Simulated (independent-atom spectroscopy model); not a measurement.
X-ray reflectivity of ZrN / Pd / TiN / AlN / SrTiO₃

Calculated: specular X-ray reflectivity by Parratt recursion with Névot-Croce roughness and Henke factors; no beam divergence or background; θ is the grazing angle of incidence, not 2θ. Photon energy 8047.8 eV; layers from the top.

| layer | density (g/cm³) | thickness (nm) | roughness of its top (nm) |
| --- | --- | --- | --- |
| ZrN | 6.52 | 1.92 | 0.64 |
| Pd | 10.59 | 41.8 | 0.43 |
| TiN | 4.82 | 9.94 | 0.95 |
| AlN | 3.09 | 3.92 | 0.81 |
| SrTiO₃ | 5.12 | substrate | 0.11 |

| θ (°) | log₁₀ R |
| --- | --- |
| 0.07 | -0.01 |
| 0.09 | -0.01 |
| 0.11 | -0.02 |
| 0.13 | -0.02 |
| 0.15 | -0.02 |
| 0.17 | -0.03 |
| 0.19 | -0.03 |
| 0.21 | -0.03 |
| 0.23 | -0.04 |
| 0.25 | -0.04 |
| 0.27 | -0.05 |
| 0.29 | -0.06 |
| 0.31 | -0.07 |
| 0.33 | -0.08 |
| 0.35 | -0.09 |
| 0.37 | -0.11 |
| 0.39 | -0.13 |
| 0.41 | -0.18 |
| 0.43 | -0.28 |
| 0.45 | -0.49 |
| 0.47 | -0.70 |
| 0.49 | -0.97 |
| 0.51 | -0.99 |
| 0.53 | -1.33 |
| 0.55 | -1.38 |
| 0.57 | -1.32 |
| 0.59 | -1.76 |
| 0.61 | -1.80 |
| 0.63 | -1.65 |
| 0.65 | -1.93 |
| 0.67 | -2.21 |
| 0.69 | -2.13 |
| 0.71 | -2.17 |
| 0.73 | -2.25 |
| 0.75 | -2.48 |
| 0.77 | -2.80 |
| 0.79 | -2.50 |
| 0.81 | -2.41 |
| 0.83 | -2.84 |
| 0.85 | -3.52 |
| 0.87 | -2.77 |
| 0.89 | -2.70 |
| 0.91 | -3.21 |
| 0.93 | -3.98 |
| 0.95 | -3.25 |
| 0.97 | -3.21 |
| 0.99 | -3.54 |
| 1.01 | -3.97 |
| 1.03 | -4.18 |
| 1.05 | -3.99 |
| 1.07 | -3.74 |
| 1.09 | -3.86 |
| 1.11 | -4.75 |
| 1.13 | -4.56 |
| 1.15 | -3.99 |
| 1.17 | -4.12 |
| 1.19 | -4.79 |
| 1.21 | -4.76 |
| 1.23 | -4.61 |
| 1.25 | -5.22 |

The reflectivity stays below one half from 0.45° on. Away from its ends the grid shows 9 minima deeper than 0.02 in log₁₀ R, and log₁₀ R is -5.2 at 1.25°. Above the critical angle this step would barely resolve the fastest fringes.
